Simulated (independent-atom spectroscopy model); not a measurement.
## X-ray reflectivity of MoS₂ / SnO₂ / Cr / InP

Calculated: specular X-ray reflectivity by Parratt recursion with Névot-Croce roughness and Henke factors; no beam divergence or background; θ is the grazing angle of incidence, not 2θ. Photon energy 17479.3 eV; layers from the top.

```csv
layer,density (g/cm³),thickness (nm),roughness of its top (nm)
MoS₂,4.6,1.7,0.57
SnO₂,6.86,14.2,0.23
Cr,6.17,1.87,0.46
InP,4.81,substrate,0.24
```

(θ (°), log₁₀ R): (0.080, -0.01), (0.110, -0.02), (0.140, -0.04), (0.170, -0.32), (0.200, -1.64), (0.230, -1.44), (0.260, -1.86), (0.290, -2.72), (0.320, -2.40), (0.350, -2.58), (0.380, -3.43), (0.410, -3.42), (0.440, -3.22), (0.470, -3.71), (0.500, -5.29), (0.530, -4.04), (0.560, -4.14), (0.590, -5.18), (0.620, -4.74), (0.650, -4.59), (0.680, -5.42), (0.710, -4.99), (0.740, -4.60), (0.770, -4.95), (0.800, -6.48), (0.830, -4.83), (0.860, -4.68), (0.890, -5.19), (0.920, -5.84), (0.950, -4.92), (0.980, -4.86), (1.010, -5.41), (1.040, -5.92), (1.070, -5.14), (1.100, -5.10), (1.130, -5.65), (1.160, -6.24), (1.190, -5.44), (1.220, -5.38), (1.250, -5.89)

The reflectivity stays below one half from 0.17° on. Away from its ends the grid shows 10 minima deeper than 0.02 in log₁₀ R, and log₁₀ R is -5.9 at 1.25°. Above the critical angle this step would barely resolve the fastest fringes.
